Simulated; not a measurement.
The relaxed structure here is a generated cell of TaAs: the first start was made by placing the elements on the sites of a structure type, and the end was not matched to a known phase here, so it may be hypothetical. Known forms of TaAs include space group No. 109.

One stationary structure of TaAs. Space group Pnma (No. 62). All values below come from PBE (plane waves to 420 eV, PAW, scalar-relativistic).

```xyz
8
Lattice="6.0720 0.0000 0.0000 0.0000 4.5876 0.0000 0.0000 0.0000 4.8992" Properties=species:S:1:pos:R:3 pbc="T T T"
Ta     4.1734     3.4407     3.2450
Ta     4.9346     1.1469     0.7954
Ta     1.8986     1.1469     1.6542
Ta     1.1374     3.4407     4.1038
As     3.2604     3.4407     0.8387
As     5.8476     1.1469     3.2883
As     2.8116     1.1469     4.0605
As     0.2244     3.4407     1.6109
```

```yaml
volume_per_atom: 17.06 Å³
band_gap: no gap (metallic)
Density of states at the Fermi level: about 0.43 states/eV/atom (0.05 eV Fermi–Dirac broadening, 8×10×10 k-mesh)
shortest_distances: As–Ta 2.57 Å; As–As 2.88 Å; Ta–Ta 3.16 Å
k-mesh: 8×10×10
```

Band energies at high-symmetry points (eV from the Fermi level; labels of this space group; no spin-orbit coupling), from −5 eV up to 2.7 eV:

| point | energies |
|---|---|
| Γ | -4.66 -4.31 -2.85 -2.81 -2.58 -2.07 -1.91 -1.58 -1.33 0.22 0.51 0.55 0.72 0.73 1.93 2.14 2.37 2.40 2.42 |
| X | -4.12 -4.12 -3.20 -3.20 -3.06 -3.06 -3.01 -3.01 -1.04 -1.04 -0.85 -0.85 0.72 0.72 1.25 1.25 1.71 1.71 |
| S | -4.04 -4.04 -4.04 -4.04 -3.43 -3.43 -3.43 -3.43 -0.87 -0.87 -0.87 -0.87 1.77 1.77 1.77 1.77 2.06 2.06 2.06 2.06 |
| Y | -4.56 -4.56 -3.84 -3.84 -2.60 -2.60 -2.22 -2.22 -1.35 -1.35 -0.57 -0.57 0.86 0.86 1.41 1.41 1.93 1.93 2.58 2.58 |
| Z | -3.64 -3.64 -3.40 -3.40 -1.82 -1.82 -0.54 -0.54 -0.53 -0.53 -0.04 -0.04 1.53 1.53 1.53 1.53 1.99 1.99 2.69 2.69 |
| U | -3.67 -3.67 -3.39 -3.39 -3.32 -3.32 -1.01 -1.01 -0.42 -0.42 0.35 0.35 1.29 1.29 1.43 1.43 |
| R | -3.47 -3.47 -3.47 -3.47 -2.74 -2.74 -2.74 -2.74 -1.04 -1.04 -1.04 -1.04 1.32 1.32 1.32 1.32 2.29 2.29 2.29 2.29 |
| T | -3.38 -3.38 -2.67 -2.67 -1.41 -1.41 -1.23 -1.23 -0.15 -0.15 0.04 0.04 0.42 0.42 1.33 1.33 |

No spin polarisation in the result.

The run could not lose the symmetry of its start, so the end can be a saddle point.
